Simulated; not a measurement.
# Energy against volume for BP (wurtzite)

BP (wurtzite)

```
BP
1.0
    3.19084     0.00000     0.00000
   -1.59542     2.76335     0.00000
    0.00000     0.00000     5.29567
B P
2 2
Cartesian
  1.59542   0.92112   2.65010
  0.00000   1.84223   0.00226
  1.59542   0.92112   4.63145
  0.00000   1.84223   1.98361
```

Equation-of-state scan: isotropic scaling of the cell above, V₀ being its volume. The atoms relax within the cell's symmetry.

Method: r2SCAN (plane waves to 500 eV, PAW, scalar-relativistic). k mesh 12×12×6 (Γ-centred), Fermi-Dirac smearing 0.05 eV. The energy includes the smearing's −TS. Compression counts positive. With the shape held, the modulus is that of even scaling; a crystal free to change shape is softer. BP was relaxed with its symmetry unable to fall. This structure of BP comes from the Materials Project and wasn't matched to a measured cell, so whether it has been observed is unchecked; the measured ambient cells at hand have space group No. 216. The zero of ΔE is the relaxed starting cell.

| V (Å³/cell) | ΔE (meV/atom) | P (GPa) |
|---|---|---|
| 43.89 | 24.5 | 11.8 |
| 44.45 | 15.4 | 9.1 |
| 45.01 | 8.5 | 6.7 |
| 45.57 | 3.7 | 4.3 |
| 46.13 | 0.9 | 2.1 |
| 46.69 | 0.0 | 0.0 |
| 47.25 | 0.9 | -2.0 |
| 47.81 | 3.4 | -3.9 |
| 48.38 | 7.6 | -5.6 |
| 48.94 | 13.2 | -7.3 |
| 49.50 | 20.3 | -8.9 |

Derived quantities:

```yaml
pressure_at_the_smallest_volume: 11.8 GPa
energy_cost_of_the_largest_compression: 24.5 meV/atom
energy_cost_of_the_largest_expansion: 20.3 meV/atom
Bulk modulus at fixed cell shape B₀ (third-order Birch-Murnaghan fit): 170 GPa
Pressure derivative B₀′ (fit): 3.8
equilibrium_volume_of_the_fit: 11.67 Å³/atom
Pressure for 5 % compression (fit): 9.6 GPa
```

(Under strain, the slope of the energy per volume gives the stress and its curvature an elastic modulus.)
